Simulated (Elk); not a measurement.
**Along the shortest CsBr bond**

```
Cs Br
1.0
     0.00000    3.66104    3.66104
     3.66104    0.00000    3.66104
     3.66104    3.66104    0.00000
Cs Br
1 1
Direct
  0.00000 0.00000 0.00000
  0.50000 0.50000 0.50000
```

Atom numbers follow the list: Cs1, Br2.

Conventional cell: a = 7.322 Å, b = 7.322 Å, c = 7.322 Å, α = 90.00°, β = 90.00°, γ = 90.00°. Cs (atom 1) is surrounded by 6 Br at 3.66 Å. Br (atom 2) is surrounded by 6 Cs at 3.66 Å.

Structure from Materials Project entry mp-571222 (possibly hypothetical), not relaxed further.

Spin–orbit coupling is left out, though it moves levels of the heavy atoms by tenths of an eV or more.

These are results of Elk 11.2.3 with local patches, DFT, PBE, all-electron APW+lo, Dirac cores, scalar-relativistic bands, not measurements.

Settings: a Γ-centred 7×7×7 k mesh, Fermi–Dirac smearing of 0.0272 eV, R·Kmax = 8 on the mean sphere radius, lmax = 10, no spin polarisation; Elk's stock basis has no local orbital for empty d or f shells, so empty levels can lie too high; no run of a second program bears this one out, and levels, gaps and moments can depend on Elk's basis and start.

The line runs from the nucleus of Br2 to its nearest neighbour, Cs1 or a periodic image of it, 3.661 Å away.

Sphere radii: Cs 2.80, Br 2.40 bohr.

The ELF can kink where the line crosses a sphere's surface.

Rows next to the minimum are withheld:

```csv
x (Å),density (e/Å³),ELF
0.124,309,0.34
0.248,85.2,0.75
0.372,21.6,0.65
0.496,5.33,0.26
0.621,2.17,0.21
0.745,1.35,0.48
0.869,0.931,0.72
0.993,0.636,0.81
1.117,0.426,0.81
1.241,0.282,0.78
1.365,0.19,0.67
2.358,0.262,0.68
2.482,0.422,0.77
2.606,0.667,0.78
2.730,1.02,0.68
2.854,1.56,0.44
2.978,2.67,0.27
3.103,6.47,0.40
3.227,20.2,0.72
3.351,47.5,0.61
3.475,194,0.51
```

**Question.** What are the place and value of the density minimum between the two nuclei?

**Answer.** 0.068 e/Å³, about 1.86 Å from Br2, where the ELF is 0.05.

Time and hardware: the Elk run behind this (2 atoms in its input) needed 36 s on one thread (processor not recorded).
